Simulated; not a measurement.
Relaxed Ca₃SnO (anti-perovskite):

```
Ca3SnO
1.0
    9.41156     0.00000     0.00000
    4.70578     4.70578     0.00000
    4.70578     0.00000     4.70578
Ca Sn O
6 2 2
Direct
  0.00000   0.00000   0.50000
  0.50000   0.00000   0.50000
  0.50000   0.50000   0.50000
  0.00000   0.50000   0.50000
  0.00000   0.50000   0.00000
  0.50000   0.50000   0.00000
  0.00000   0.00000   0.00000
  0.50000   0.00000   0.00000
  0.75000   0.50000   0.50000
  0.25000   0.50000   0.50000
```

The atoms are displaced by Q × the pattern below (from a DFPT mode at R = (0.5, 0.5, 0.5), largest move 1; Q in Å), at fixed cell. It is one choice among 2 degenerate patterns. (q is in reciprocal vectors of the primitive cell; the cell shown is doubled to hold the pattern.)

| atom | x | y | z |
|---|---|---|---|
| Ca1 | 0.000 | -0.646 | 0.000 |
| Ca2 | 0.000 | 0.646 | 0.000 |
| Ca3 | -0.354 | 0.000 | 0.000 |
| Ca4 | 0.354 | 0.000 | 0.000 |
| Ca5 | 0.000 | 0.000 | 1.000 |
| Ca6 | 0.000 | 0.000 | -1.000 |

Atoms not listed stay in place.

Calculation: LDA (plane waves to 420 eV, PAW, scalar-relativistic). k mesh 10×10×10 (Γ-centred), Fermi-Dirac smearing 0.05 eV. The energy includes the smearing's −TS. With partly filled bands, energies and forces of such displacements shift with the k mesh and the smearing. At this level the bands of Ca3SnO touch or barely overlap. Ca3SnO was relaxed with its symmetry unable to fall. ΔE is measured from the undisplaced structure. The last digit holds for this mesh only.

```tsv
Q (Å)	ΔE (meV/cell)
-0.1000	76.0
-0.0833	52.4
-0.0667	33.4
-0.0500	withheld
-0.0333	8.3
-0.0167	2.1
0.0000	0.0
0.0167	2.1
0.0333	8.3
0.0500	withheld
0.0667	33.4
0.0833	52.4
0.1000	76.0
```

Q: Fit an even polynomial form (powers 2, 4) to the given rows and predict ΔE at Q = -0.0500.

A: Least squares on the 11 given rows: ΔE = (7441)·Q² + (15930)·Q⁴, in meV/cell with Q in Å; root-mean-square residual 0.02 meV/cell. At -0.0500 the fit gives 18.7 meV/cell; the calculation gives 18.7 meV/cell, the same to the digits shown. The quadratic term alone would give 18.6 meV/cell.

(A displaced cell: forces are minus the slopes of the energy, force constants its curvatures, and phonons follow from these.)
